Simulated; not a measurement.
Data:

Fe₂B:
```
CELL_PARAMETERS angstrom
     -2.54667     2.54667     2.11596
      2.54667    -2.54667     2.11596
      2.54667     2.54667    -2.11596
ATOMIC_POSITIONS crystal
  Fe 0.66772 0.16772 0.83544
  Fe 0.33228 0.83228 0.16456
  Fe 0.16772 0.33228 0.50000
  Fe 0.83228 0.66772 0.50000
  B  0.25000 0.25000 0.00000
  B  0.75000 0.75000 0.00000
```
The run is spin-polarised.

This is the r²SCAN-relaxed structure.

All from DFT-r²SCAN with PAW potentials, unless another level is named. Give the magnetic order.

ferromagnetic.

Space group I4/mcm. The first step of the workflow began from a Materials Project structure, measured or hypothetical; the Crystallography Open Database files this formula in space group No. 140, but the cells were not matched. Its standing as an ambient phase is unchecked. Symmetry was held in the r²SCAN relaxation; whether a distortion lowers the energy is not shown. Magnetic state: ferromagnetic, chosen from 5 collinear starts compared on coarse meshes (ties went to the first, and starts can fall back to one state), not a proven ground state. Other orbital occupations within this spin state were not tried. For itinerant 3d metals, meta-GGAs of the SCAN family and hybrids are commonly reported to give too large moments.

Potentials: the later of the program's two PAW sets.
